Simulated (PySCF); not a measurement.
**F2O2W (SMILES [O]=[W](=[O])([F])[F]): properties at several levels of theory**

**Molecular properties.** Dipole moment: 2.15 D (HF/def2-TZVP, PySCF) [1]. Dipole moment: 1.66 D (PBE/def2-TZVP, PySCF) [1]. Highest occupied level: -13.91 eV (HF/def2-TZVP, PySCF) [1]. Highest occupied level: -8.17 eV (PBE/def2-TZVP, PySCF) [1]. Mean static polarisability: 34.4 bohr³ (HF/def2-TZVP, PySCF) [1]. Mean static polarisability: 40.2 bohr³ (PBE/def2-TZVP, PySCF) [1]. Orbital gap: 14.65 eV (HF/def2-TZVP, PySCF) [1]. Orbital gap: 4.68 eV (PBE/def2-TZVP, PySCF) [1].

[1] gas phase, geometry B3LYP-D3(BJ)/def2-SVP.

Levels differ between rows, so values are not all on one footing.
